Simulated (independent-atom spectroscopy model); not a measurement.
Simulated: angle-resolved photoelectron peak ratio of a uniform film on a substrate, with effective attenuation lengths from TPP-2M inelastic mean free paths (nominal band gaps) corrected for elastic scattering by the single-scattering albedo, Dirac-Hartree-Slater cross sections, magic-angle geometry in the dipole approximation. Angles are from the surface normal. Film BN (2.04 g/cm³) on Si (2.33 g/cm³), photon energy 1486.7 eV, peaks N 1s (film) and Si 2s (substrate).

Attenuation lengths: 2.86 nm for the film peak in the film, 3.41 nm for the substrate peak in the film and 2.75 nm in the substrate.

Question: The model is R = R∞·[1 − exp(−d/(L_f cos θ))]/exp(−d/(L_s cos θ)), with L_f and L_s the lengths of the film and substrate peaks in the film, and R∞ = 1.938 the ratio of the two bulk signals. How thick is the film?

```
emission angle (°)  film/substrate ratio
                 0                  21.6
                10                  22.4
                20                  25.5
                30                  32.2
                40                  47.3
                45                  62.2
                50                  88.6
                55                   141
```

Answer: d = 8.4 nm. At normal emission 1 − exp(−d/L_f) = 0.947 and exp(−d/L_s) = 0.0851, which gives R ≈ 21.6.
